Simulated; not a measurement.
This cell of CsHgCl3 (cubic perovskite) is off equilibrium:

```
CELL_PARAMETERS angstrom
      5.52908     0.00000     0.00000
      0.00000     5.52908     0.00000
      0.00000     0.00000     5.52908
ATOMIC_POSITIONS crystal
  Cs 0.00000 0.00000 0.00000
  Hg 0.50000 0.50000 0.50000
  Cl 0.00000 0.50000 0.50000
  Cl 0.50000 0.00000 0.50000
  Cl 0.50000 0.50000 0.00000
```

Computed with PBE (plane waves to 420 eV, PAW, scalar-relativistic). k mesh 9×9×9 (Γ-centred), Fermi-Dirac smearing 0.05 eV. The energy includes the smearing's −TS. Compression counts positive. CsHgCl3 was relaxed with its symmetry unable to fall. Spin-orbit coupling is left out, though Hg is heavy.

Q: What is the stress tensor (GPa)?

A: 
```
   -1.7      0.0      0.0
    0.0     -1.7      0.0
    0.0      0.0     -1.7
```
The pressure, a third of the trace, is -1.7 GPa.

Q: It is the relaxed cell scaled evenly to V/V₀ = 1.075, atoms relaxed where free. What is its energy relative to the relaxed cell?

A: 13 meV/atom.

(A scan under strain: stresses follow from slopes of the energy per volume, elastic moduli from its curvatures.)
